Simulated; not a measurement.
CoP:
```cif
data_Co4P4
_chemical_formula_sum 'Co4 P4'
_space_group_name_H-M_alt 'Pnma'
_space_group_IT_number 62
_space_group_name_Hall '-P 2ac 2n'
_cell_length_a 5.02674
_cell_length_b 3.25056
_cell_length_c 5.50373
_cell_angle_alpha 90.000
_cell_angle_beta 90.000
_cell_angle_gamma 90.000
loop_
_atom_site_label
_atom_site_type_symbol
_atom_site_symmetry_multiplicity
_atom_site_Wyckoff_symbol
_atom_site_fract_x
_atom_site_fract_y
_atom_site_fract_z
_atom_site_occupancy
Co1 Co 4 c 0.00146 0.75000 0.19733 1
P1 P 4 c 0.19142 0.25000 0.41840 1
```

Relaxed with r²SCAN.

Decompose the optical modes at the zone centre into irreducible representations, and say which are infrared and Raman allowed.

Point group mmm: Γ_opt = 4Ag + 2Au + 2B1g + 3B1u + 4B2g + B2u + 2B3g + 3B3u. Infrared: B1u, B2u, B3u. Raman: Ag, B1g, B2g, B3g.

Assign frequencies (DFPT, DFT-r²SCAN with PAW potentials).

Au 137, B3g 146, B1g 170, B3u 181, Ag 183, B1u 243, Ag 249, B2g 275, B3u 282, Ag 282, B1u 308, B2g 317, Au 320, B1g 323, B3g 336, B2u 338, B2g 344, Ag 387, B1u 417, B2g 445, B3u 445 cm⁻¹.

Subscripts of B labels follow the axes of the standard setting.

The workflow started from a Materials Project entry (that database holds measured and hypothetical structures alike); the Crystallography Open Database files this formula in space group No. 62, but the cells were not matched. Its standing as an ambient phase is unchecked. The cell was relaxed with r²SCAN under the symmetry of its start; whether a distortion lowers the energy is not shown. The run is not spin-polarised. As this level gives no gap, phonon frequencies hold no LO–TO term and depend on the k-mesh and smearing (Fermi–Dirac, 0.1 eV here).

Potentials: the later of the program's two PAW sets.
